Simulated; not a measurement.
BaCuTeF in space group P4/nmm (No. 129; Ba on 2c, Cu on 2a, Te on 2c, F on 2b) under volume change, PBEsol in a plane-wave PAW code, shape and atoms relaxed at each volume.

| V (Å³/atom) | E − E(relaxed) (meV/atom) | P (GPa) | gap on the k-mesh (eV) |
|---|---|---|---|
| 20.046 | 34.5 | 6.07 | 0.63 |
| 20.707 | 14.5 | 3.74 | 0.72 |
| 21.368 | 3.4 | 1.72 | 0.79 |
| 22.029 | 0.0 | 0.01 | 0.85 |
| 22.690 | 3.1 | -1.45 | 0.89 |
| 23.351 | 11.6 | -2.69 | 0.92 |
| 24.012 | 24.9 | -3.73 | 0.95 |

Q: What does a third-order Birch–Murnaghan fit give for V₀, B₀ and B′?

A: V₀ = 22.03 Å³/atom, B₀ = 52.4 GPa, B′ = 4.3.

Q: How does the gap respond to pressure near equilibrium?

A: dE_g/d ln V ≈ 1.7 eV, so dE_g/dP = −(dE_g/d ln V)/B₀ ≈ -32 meV/GPa (for the gap sampled on this mesh).

The workflow started from a Materials Project entry (that database holds measured and hypothetical structures alike); the Crystallography Open Database copy checked does not list it. Its standing as an ambient phase is unchecked. The PBEsol relaxation kept the symmetry of its start; phonons show weakly imaginary modes. The run is not spin-polarised. No Hubbard U is applied. Scalar-relativistic: spin–orbit coupling is off unless named, which matters more the heavier the elements.

Potentials: the later of the program's two PAW sets.
